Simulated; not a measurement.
Problem. Free-standing sheets of Ge2H, diamond (111) sheet of 2 bilayers layer and Na2H6PtO6, P-3 layer are relaxed with the unnamed program at the r²SCAN+D4 level (PAW), and their levels computed with HSE06. Aligned at the vacuum level, what band offsets and what type of junction result?

Solution. Ge2H: VBM -4.88, CBM -3.44 eV; Na2H6PtO6: VBM -6.16, CBM -1.15 eV. Valence offset 1.28 eV (Ge2H higher), conduction offset 2.29 eV (Ge2H lower): type I (straddling).

Mismatch of the primitive lattice constants: 3.997 against 5.692 Å, 29.8 %.

Natural alignment of Kohn–Sham levels: no interface dipole, strain or quasiparticle shift.

All cells were relaxed under the symmetry of their starts (and spin orders); stability against distortions was not tested throughout. Rows with no word on spin ran without spin polarisation. Scalar-relativistic: spin–orbit coupling is off unless named, which matters more the heavier the elements. Constructed layers (a layer type filled with these elements): Ge2H, diamond (111) sheet of 2 bilayers layer.

Potentials: the later of the program's two PAW sets.

Edges and masses are those of Kohn–Sham bands, whose gap is no quasiparticle gap.
